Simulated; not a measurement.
InP (wurtzite, space group No. 186) under volume change, HSE06 in a plane-wave PAW code, shape and atoms relaxed at each volume.

| V (Å³/atom) | E − E(relaxed) (meV/atom) | P (GPa) | gap on the k-mesh (eV) |
|---|---|---|---|
| 23.387 | 53.3 | 8.04 | 2.01 |
| 24.158 | 22.3 | 4.91 | 1.82 |
| 24.929 | 5.3 | 2.25 | 1.63 |
| 25.700 | 0.0 | -0.01 | 1.44 |
| 26.471 | 4.7 | -1.92 | 1.25 |
| 27.242 | 18.0 | -3.54 | 1.07 |
| 28.013 | 38.4 | -4.91 | 0.89 |

Problem. What does a third-order Birch–Murnaghan fit give for V₀, B₀ and B′?

Solution. V₀ = 25.70 Å³/atom, B₀ = 69.1 GPa, B′ = 4.5.

Problem. How does the gap respond to pressure near equilibrium?

Solution. dE_g/d ln V ≈ -6.2 eV, so dE_g/dP = −(dE_g/d ln V)/B₀ ≈ 90 meV/GPa (for the gap sampled on this mesh).

Space group P6_3mc (wurtzite). The first step of the workflow began from a Materials Project structure, measured or hypothetical; the Crystallography Open Database copy checked does not list it. It is not the phase usual at ambient conditions (space group No. 216). Symmetry was held in the HSE06 relaxation; its stability against distortions is not shown here. Spin–orbit coupling is left out wherever it is not named.

Potentials: the earlier of the program's two PAW sets. The files were generated under PBE; for other functionals the program regenerates the frozen cores, and for LDA and PBEsol the local potential too.
